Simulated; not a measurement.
**Is this Rb₃Mg stable against decomposition?**

Method: DFT PBE, scalar-relativistic, plane waves, PAW. Settings: cutoff 420 eV, Γ-centred meshes spaced at most about 0.3 Å⁻¹, and about 0.25 Å⁻¹ or finer for metals (2π included), Gaussian smearing. No spin polarisation.

Formation energies are uncorrected and refer to the elements' standard structures at the same level.

Temperature and zero-point effects are left out.

The competitors are the elements and 4 reference phases of this chemical system (from databases or known types: Rb2Mg, Rb3Mg, RbMg, RbMg2), relaxed at the same level; other known phases may be missing.

The candidate was reached from: MnFe3 type (P4/mmm).

```xyz
4
Lattice="4.7591 0.0000 0.0000 0.0000 4.7591 0.0000 0.0000 0.0000 12.2009" Properties=species:S:1:pos:R:3 pbc="T T T"
Rb    0.0000    0.0000    8.4121
Rb    0.0000    0.0000    3.7888
Rb    2.3796    2.3796    0.0000
Mg    2.3796    2.3796    6.1004
```

Problem. Where does it stand against these competitors?

Solution. Not stable. Its formation energy is 0.151 eV/atom. The lowest competing mixture at this composition is this:

| phase | space group | source | share of atoms | ΔE_f (eV/atom) |
| --- | --- | --- | --- | --- |
| Rb | - | element | 0.7500 | -0.0019 |
| Mg | - | element | 0.2500 | -0.0019 |

The lowest database cells of Rb (-0.0019) and Mg (-0.0019) lie slightly below the reference, hence the non-zero entries.

The mixture lies at -0.002 eV/atom, and the candidate lies 153 meV/atom above it (152 meV/atom from unrounded values). The candidate matches no cell in the subsets of the Crystallography Open Database and the Materials Project at hand. It is metastable at best. Whether it is a true minimum wasn't tested by phonons.
